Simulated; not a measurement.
A starting guess for InP:

```xyz
2
Lattice="3.1791 0.0000 0.0000 0.0000 3.1791 0.0000 0.0000 0.0000 3.1791" Properties=species:S:1:pos:R:3 pbc="T T T"
In     0.0000     0.0000     0.0000
P      1.5896     1.5896     1.5896
```

Q: What pressure does the unnamed program at the PBE level (PAW) find here?

A: 27.7 GPa.

Q: Cell and atoms are relaxed under the start's symmetry. What changes?

A: The volume grows by 27.6 % and the energy changes by -302 meV/atom; space group Pm-3m. Structure at the end of this first relaxation, on a coarse k-mesh:
```xyz
2
Lattice="3.4485 0.0000 0.0000 0.0000 3.4485 0.0000 0.0000 0.0000 3.4485" Properties=species:S:1:pos:R:3 pbc="T T T"
In     0.0000     0.0000     0.0000
P      1.7242     1.7242     1.7242
```

The cell is a constructed one: a structure type filled with these elements; neither database checked (COD, Materials Project) lists it. It is not the phase usual at ambient conditions (space group No. 216). The cell was relaxed with PBE under the symmetry of its start; its stability against distortions is not shown here.

Potentials: the later of the program's two PAW sets.
